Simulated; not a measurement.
BP in space group Pm-3n (No. 223; B on 6d, P on 6c) under volume change, the unnamed program at the PBE level (PAW), scaled uniformly.

```tsv
V (Å³/atom)	E − E(relaxed) (meV/atom)	P (GPa)	gap on the k-mesh (eV)
13.271	52.5	13.82	0.47
13.709	22.2	8.53	0.53
14.146	5.3	3.96	0.58
14.584	0.0	0.00	0.63
15.021	4.8	-3.43	0.68
15.459	18.3	-6.40	0.72
15.896	39.4	-8.97	0.76
```

Problem. What does a third-order Birch–Murnaghan fit give for V₀, B₀ and B′?

Solution. V₀ = 14.58 Å³/atom, B₀ = 123 GPa, B′ = 3.8.

Problem. How does the gap respond to pressure near equilibrium?

Solution. dE_g/d ln V ≈ 1.6 eV, so dE_g/dP = −(dE_g/d ln V)/B₀ ≈ -13 meV/GPa (for the gap sampled on this mesh).

The start of the workflow was typed in or built on a structure type; neither database checked (COD, Materials Project) lists it. It is not the phase usual at ambient conditions (space group No. 216). The PBE relaxation kept the symmetry of its start; its stability against distortions is not shown here.

Potentials: the earlier of the program's two PAW sets.
